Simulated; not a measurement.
# RaAg2 (MoPt2-type structure)

The computed numbers are results of PBE, scalar-relativistic (no spin polarisation) in a plane-wave PAW code at 600 eV, Γ-centred 10×10×10 mesh, 0.05 eV Gaussian smearing. The datasets are the program's generated set soft_2.

```yaml
crystal:
  lattice:
    - [-2.27767, 2.26224, 4.89406]
    - [2.27767, -2.26224, 4.89406]
    - [2.27767, 2.26224, -4.89406]
  atoms:
    - { symbol: Ra, position: [0.00000, 0.00000, 0.00000] }
    - { symbol: Ag, position: [0.65045, 0.65045, 0.00000] }
    - { symbol: Ag, position: [0.34955, 0.34955, 0.00000] }
```

The cell came from substitution into a structure type; no database entry of this phase was matched, which doesn't show that none exists.

The cell is relaxed to zero pressure at this level.

The cell has space group Immm (read at 0.01 Å). In it the stress is -0.02, 0.01, 0.01, 0.00, 0.00, 0.00 GPa and the largest force component 0.006 eV/Å. Each change below starts from this cell, without further relaxation. Stress is in GPa, positive in compression, in the order xx, yy, zz, yz, xz, xy; energies are counted from the cell above and are free energies with the smearing's entropy, which match forces and stress in a metal.

**Question.** What happens when atom 3 (Ag) is moved by 0.12 Å along z?

**Answer.** The energy changes by 17.2 meV per cell, and the force on it along the shift is -0.308 eV/Å (−F/u = 2.57 eV/Å²). Stress: 0.47, 0.51, 0.34, 0.00, 0.00, 0.00.
```tsv
atom	Fx (eV/Å)	Fy	Fz
Ra1	0.000	0.000	0.179
Ag2	0.000	0.000	0.129
Ag3	0.000	0.000	-0.308
```

Scalar-relativistic only: spin–orbit splittings of the heavy atoms' levels are missing.

Time and hardware: of two timed runs behind this (PBE single point; inputs of 3 atoms), the shorter took 97 s of wall time and the longer 4.3 min, on 2 threads (processor not recorded). The program was a development build.
